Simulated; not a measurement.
ZnSnP₂:
```
ZnSnP2
1.0
   -2.85119     2.85119     5.71794
    2.85119    -2.85119     5.71794
    2.85119     2.85119    -5.71794
Zn Sn P
2 2 4
Cartesian
  0.00000   2.85119   2.85897
  0.00000   0.00000   0.00000
  2.85119   0.00000   2.85897
  0.00000   0.00000   5.71794
  1.29895   1.42560   1.42949
 -1.42560   1.55224   4.28846
  1.55224   1.42560   7.14743
  4.27679   1.29895  -1.42949
```

Tensor components refer to the Cartesian frame of this cell.

**Question.** Give the proper piezoelectric stress tensor with relaxed ions from plane-wave PAW PBE.

**Answer.** In C/m², rows x, y, z, Voigt columns; mesh uncertainty up to 0.01.
```
 0.00   0.00   0.00  -0.09   0.00   0.00
 0.00   0.00   0.00   0.00  -0.09   0.00
 0.00   0.00   0.00   0.00   0.00  -0.07
```

The elastic tensor of the same run (GPa):

```csv
,1,2,3,4,5,6
1,99.1,47.3,47.3,0.0,0.0,0.0
2,47.3,99.1,47.3,0.0,0.0,0.0
3,47.3,47.3,102,0.0,0.0,0.0
4,0.0,0.0,0.0,50.8,0.0,0.0
5,0.0,0.0,0.0,0.0,50.8,0.0
6,0.0,0.0,0.0,0.0,0.0,50.5
```

**Question.** Convert to strain constants d = e·S.

**Answer.** In pC/N:
```
 0.0   0.0   0.0  -1.7   0.0   0.0
 0.0   0.0   0.0   0.0  -1.7   0.0
 0.0   0.0   0.0   0.0   0.0  -1.4
```

Space group I-42d (chalcopyrite). The cell was relaxed with PBE under the symmetry of its start. Signs of piezoelectric constants follow the polarity of the cell as given. Scalar-relativistic: spin–orbit coupling is off unless named, which matters more the heavier the elements.

Potentials: the later of the program's two PAW sets.
